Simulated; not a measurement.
## In₂Sb and its competing phases

These are results of DFT PBE, scalar-relativistic, plane waves, PAW, not measurements. Settings: cutoff 420 eV, Γ-centred meshes spaced at most about 0.3 Å⁻¹, and about 0.25 Å⁻¹ or finer for metals (2π included), Gaussian smearing. No spin polarisation.

Formation energies are uncorrected and refer to the elements' standard structures at the same level.

All energies are static (0 K, no zero-point motion). Spin–orbit coupling, which can matter for Sb, is left out.

The competitors are the elements and 5 reference phases of this chemical system (from databases or known types: In2Sb, In3Sb, In5Sb3, InSb, InSb3), relaxed at the same level; other known phases may be missing.

The candidate was reached from: GdAg2 type (I4/mmm).

```
In Sb
1.0
    -2.03869    2.03869    5.03963
     2.03869   -2.03869    5.03963
     2.03869    2.03869   -5.03963
In Sb
2 1
Direct
  0.33848 0.33848 0.00000
  0.66152 0.66152 0.00000
  0.00000 0.00000 0.00000
```

Problem. Is it stable, and against what?

Solution. Not stable. Its formation energy is 0.055 eV/atom. The lowest competing mixture at this composition is this:

```json
{"phase": "In", "space group": "-", "source": "element", "share of atoms": "0.3333", "ΔE_f (eV/atom)": "-0.0017"}
{"phase": "InSb", "space group": "F-43m (No. 216)", "source": "COD", "share of atoms": "0.6667", "ΔE_f (eV/atom)": "-0.128"}
```

The lowest database cell of In (-0.0017) lies slightly below the reference, hence the non-zero entry.

The mixture lies at -0.086 eV/atom, and the candidate lies 141 meV/atom above it. The candidate matches no cell in the subsets of the Crystallography Open Database and the Materials Project at hand. It is metastable at best. Whether it is a true minimum wasn't tested by phonons.
